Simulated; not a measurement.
A starting guess for TeMo:

```yaml
crystal:
  lattice:
    - [4.89319, 0.00000, 0.00000]
    - [0.00000, 3.23885, 0.00000]
    - [0.00000, 0.00000, 4.99485]
  atoms:
    - { symbol: Mo, position: [0.25000, 0.00000, 0.81200] }
    - { symbol: Mo, position: [0.75000, 0.00000, 0.18800] }
    - { symbol: Te, position: [0.25000, 0.50000, 0.31300] }
    - { symbol: Te, position: [0.75000, 0.50000, 0.68700] }
```

### Question
What pressure and largest force component does the unnamed program at the PBE level (PAW) find here?

### Answer
-4.7 GPa and 2.13 eV/Å.

### Question
Cell and atoms are relaxed under the start's symmetry. What changes?

### Answer
The volume shrinks by 6.2 % and the energy changes by -251 meV/atom; space group Pm-3m (from Pmma). Structure at the end of this first relaxation, on a coarse k-mesh:
```yaml
crystal:
  lattice:
    - [4.71958, 0.00000, 0.00000]
    - [0.00000, 3.33505, 0.00000]
    - [0.00000, 0.00000, 4.71914]
  atoms:
    - { symbol: Mo, position: [0.25000, 0.00000, 0.75053] }
    - { symbol: Mo, position: [0.75000, 0.00000, 0.24947] }
    - { symbol: Te, position: [0.25000, 0.50000, 0.25001] }
    - { symbol: Te, position: [0.75000, 0.50000, 0.74999] }
```

The start of the workflow was typed in or built on a structure type; neither database checked (COD, Materials Project) lists it. Its standing as an ambient phase is unchecked. The PBE relaxation kept the symmetry of its start; its stability against distortions is not shown here. No spin polarisation was allowed. Its formation energy is positive at this level, so the cell may be metastable or incomplete. Scalar-relativistic: spin–orbit coupling is off unless named, which matters more the heavier the elements.

Potentials: the earlier of the program's two PAW sets.
